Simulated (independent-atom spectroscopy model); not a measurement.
**X-ray reflectivity of B₄C / Si**

Simulated: specular X-ray reflectivity by Parratt recursion with Névot-Croce roughness and Henke factors; no beam divergence or background; θ is the grazing angle of incidence, not 2θ. Photon energy 8047.8 eV; layers from the top.

```tsv
layer	density (g/cm³)	thickness (nm)	roughness of its top (nm)
B₄C	2.47	1.88	0.63
Si	2.33	substrate	0.63
```

```tsv
θ (°)	log₁₀ R
0.1	-0.01
0.15	-0.01
0.2	-0.03
0.25	-0.84
0.3	-1.41
0.35	-1.80
0.4	-2.10
0.45	-2.35
0.5	-2.58
0.55	-2.78
0.6	-2.97
0.65	-3.14
0.7	-3.30
0.75	-3.46
0.8	-3.60
0.85	-3.75
0.9	-3.88
0.95	-4.01
1	-4.14
1.05	-4.27
1.1	-4.39
1.15	-4.51
1.2	-4.63
1.25	-4.75
1.3	-4.87
1.35	-4.98
1.4	-5.09
1.45	-5.21
1.5	-5.32
1.55	-5.43
1.6	-5.54
1.65	-5.65
1.7	-5.76
1.75	-5.87
1.8	-5.98
1.85	-6.09
1.9	-6.20
1.95	-6.31
2	-6.42
2.05	-6.53
2.1	-6.64
2.15	-6.75
2.2	-6.87
2.25	-6.98
2.3	-7.09
2.35	-7.21
2.4	-7.33
2.45	-7.45
2.5	-7.57
2.55	-7.69
```

The reflectivity stays below one half from 0.25° on. Away from its ends the grid shows no minima deeper than 0.02 in log₁₀ R, and log₁₀ R is -7.7 at 2.55°.
